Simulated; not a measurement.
MnSe:
```yaml
crystal:
  lattice:
    - [4.15606, 0.00000, 0.00000]
    - [0.00000, 4.15606, 0.00000]
    - [0.00000, 0.00000, 5.77304]
  atoms:
    - { symbol: Mn, position: [0.00000, 0.00000, 0.00000] }
    - { symbol: Se, position: [0.00000, 0.50000, 0.25000] }
    - { symbol: Mn, position: [0.50000, 0.50000, 0.50000] }
    - { symbol: Se, position: [0.50000, 0.00000, 0.75000] }
```
The run is spin-polarised; directions of the spins, atom by atom: ↑ 0 ↓ 0.

Relaxed with r²SCAN.

**Question.** Give the Bader charges and basin volumes of the independent atoms, DFT-r²SCAN with PAW potentials.

**Answer.** 

```tsv
atom	Bader charge (e)	Bader volume (Å³)
Mn1	+1.13	15.3
Se2	-1.13	34.6
```

Space group I-4m2 (nearly zinc blende). The workflow started from an entry of the Crystallography Open Database (COD), which files this formula under 3 space groups. Whether it is the stable phase at ambient conditions was not checked. The cell lies within 0.15 Å of space group F-43m (zinc blende), so the lower symmetry may be a remainder of the relaxation or due to the spin order. Symmetry was held in the r²SCAN relaxation, as lowered by the spin order; whether a distortion lowers the energy is not shown. Spin order of the final state: antiferromagnetic, chosen from 3 collinear starts compared on coarse meshes (ties went to the first, and starts can fall back to one state), not a proven ground state. Other orbital occupations within this spin state were not tried. No Hubbard U is applied.

Potentials: the later of the program's two PAW sets.
